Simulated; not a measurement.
An acoustic mirror alternates quarter-wave layers of high and low impedance; the larger the ratio, the fewer layers.

bcc W serves as the reference. Each row is paired with the reference. Frequency 2 GHz, 2 pairs, polycrystalline averages.

Methods, by column: density: PBEsol, relaxed cell; longitudinal speed: PBEsol, elastic tensor, Hill average.

Runs started from generated or typed cells of the structure named: CsPbBr3; bcc W; Cu2ZnGeS4. Run without spin polarisation: CoSb3. Spin–orbit coupling is left out unless named.

Definitions used: Z = ρ v_l; layer = v_l/4f; ratio = larger Z over smaller Z; isolation ≈ 20 × 2 × log₁₀(ratio), up to a constant set by the substrate.

```
crystal                density (g/cm³)  v_l (km/s)  impedance (MRayl)  quarter wave (nm)  impedance ratio  isolation (dB)
---------------------  ---------------  ----------  -----------------  -----------------  ---------------  --------------
CsPbBr3 (Pnma)                    4.94        2.37                  …                  …                …               …
bcc W, reference                 19.45        5.23             101.72                654            1.000               0
Cu2ZnGeS4 (I-4)                   4.49        5.48              24.61                685            4.133              25
CoSb3 (Im-3)                      7.77        4.83                  …                  …                …               …
CuInS2 (chalcopyrite)             4.85        4.80                  …                  …                …               …
```

Task: Complete the blanks.

Result: 
- CuInS2: Z = 4.85 × 4.80 = 23.28 MRayl; quarter wave: 4.80 km/s/(4 × 2 GHz) = 600 nm; impedance ratio: larger of 23.28/101.72 and its inverse = 4.369; isolation: 20 × 2 × log₁₀(4.369) = 26 dB.
- CsPbBr3: Z = 4.94 × 2.37 = 11.71 MRayl; quarter wave: 2.37 km/s/(4 × 2 GHz) = 296 nm; impedance ratio: larger of 11.71/101.72 and its inverse = 8.687; isolation: 20 × 2 × log₁₀(8.687) = 38 dB.
- CoSb3: Z = 7.77 × 4.83 = 37.53 MRayl; quarter wave: 4.83 km/s/(4 × 2 GHz) = 604 nm; impedance ratio: larger of 37.53/101.72 and its inverse = 2.710; isolation: 20 × 2 × log₁₀(2.710) = 17 dB.

By impedance ratio (highest first): CsPbBr3 (8.687 ± 0.27), CuInS2 (4.369 ± 0.14), Cu2ZnGeS4 (4.133 ± 0.13), CoSb3 (2.710 ± 0.086). The ± follows from allowances picked for this note (density 1 %, longitudinal speed 3 %), carried to first order and added in quadrature, each row's own inputs moving alone; ≈ joins neighbours closer than their two ± added in quadrature.

Sputtered films are textured or amorphous and softer than these crystals; shear waves need a mirror of their own. Where several phases of a formula are at hand, those over 0.1 eV/atom above the lowest were not drawn (by r²SCAN where it compared them, else by the largest value; a layered or molecular lowest phase counts only with a dispersion term); other phases could lie lower still. Rows are a sample by related chemistry or structure, familiar materials first, kept where one row at least reaches a ratio of 2.5. Limits of the draw: impedance over 8 MRayl; for moduli and speeds, an anisotropy index under 2.5, no layered crystals; no unfamiliar magnets, and cubic perovskites only if shown or known to be stable. As a rule kept out of such tables: 4f compounds, open-shell compounds run without a Hubbard term, cells found unstable in the tests at hand, cells close to a higher symmetry, and runs set to a pressure or over 12 % in volume from the crystal's fullest run.
